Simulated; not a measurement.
Formation energies at 0 K from DFT-r²SCAN with PAW potentials, against the elements in the same set-up, with no fitted corrections:

| phase | ΔH_f (eV/atom) |
|---|---|
| SiMo3, A15 (Cr3Si type) | -0.333 |
| Si2Mo, MoSi2 or CaC2 type | -0.470 |
| Si3Mo5, I4/mcm (Si on 8h, Si on 4a, Mo on 16k, Mo on 4b) | -0.400 |

Q: Is Si3Mo5, I4/mcm (Si on 8h, Si on 4a, Mo on 16k, Mo on 4b) stable against these phases and the elements?

A: The lowest competing mixture is 0.70 SiMo3 + 0.30 Si2Mo (fractions of atoms) at -0.374 eV/atom, so it lies 25 meV/atom below it and is stable within this set. The full set behind this holds at least three quarters of the ordered compounds of these elements in the selection from the Crystallography Open Database that was checked; others could change the result.

Standing as an ambient phase not checked: Si3Mo5, I4/mcm (Si on 8h, Si on 4a, Mo on 16k, Mo on 4b). All cells were relaxed under the symmetry of their starts (and spin orders); stability against distortions was not tested throughout. Rows with no word on spin ran without spin polarisation. Spin–orbit coupling is left out wherever it is not named.

Potentials: the earlier of the program's two PAW sets.

Formation energies count from the lowest solids of the elements computed at the same level, not from gases.
